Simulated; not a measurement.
Ti2C in space group Fd-3m (No. 227; Ti on 32e, C on 16d) at seven volumes, plane-wave PAW r²SCAN, atoms relaxed at each in a fixed cubic cell. One row is withheld.

```tsv
V (Å³/atom)	P (GPa)
12.146	?
12.546	10.46
12.947	4.83
13.347	0.00
13.748	-4.10
14.148	-7.60
14.548	-10.55
```

Q: Fit the shown pressures and predict the withheld one.

A: Third-order Birch–Murnaghan: P = (3/2)B₀(x^(7/2) − x^(5/2))[1 + (3/4)(B′ − 4)(x − 1)] with x = (V₀/V)^(2/3). Least squares on the six rows gives V₀ = 13.347 Å³/atom, B₀ = 147.8 GPa, B′ = 4.34. At V = 12.146, x = 1.0649 and P = 17.11 GPa. The run itself gave 17.02 GPa.

The first step of the workflow began from a Materials Project structure, measured or hypothetical; the Crystallography Open Database copy checked does not list it. Its standing as an ambient phase is unchecked. The r²SCAN relaxation kept the symmetry of its start; its stability against distortions is not shown here. No spin polarisation was allowed.

Potentials: the earlier of the program's two PAW sets. The files were generated under PBE; for other functionals the program regenerates the frozen cores, and for LDA and PBEsol the local potential too.
